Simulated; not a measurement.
Ti2F2N:
```xyz
5
Lattice="3.0611 0.0000 0.0000 -1.5306 2.6510 0.0000 0.0000 0.0000 36.0000" Properties=species:S:1:pos:R:3 pbc="T T F"
F      0.0000     1.7673    15.6871
Ti     1.5306     0.8837    16.9347
N      0.0000     0.0000    18.0000
Ti     0.0000     1.7673    19.0653
F      1.5306     0.8837    20.3129
```
Free-standing layer in the xy plane with vacuum along z and no interaction between images.

Relaxed with PBE.

Question: All from PBE in a plane-wave PAW code, unless another level is named. Give the electronic character.

Answer: metallic.

Question: And the work function?

Answer: 4.46 eV.

Space group P-3m1 (M2XT2 MXene (fcc sites)-type). The layer was typed in or built on a layer type; whether it exists free-standing was not checked. The cell was relaxed with PBE under the symmetry of its start; its stability against distortions is not shown here. The workflow began spin-polarised and lost its moments. The compound may be a true metal, but semilocal functionals without U, or a wrong spin order, can also close a gap.

Potentials: the later of the program's two PAW sets.
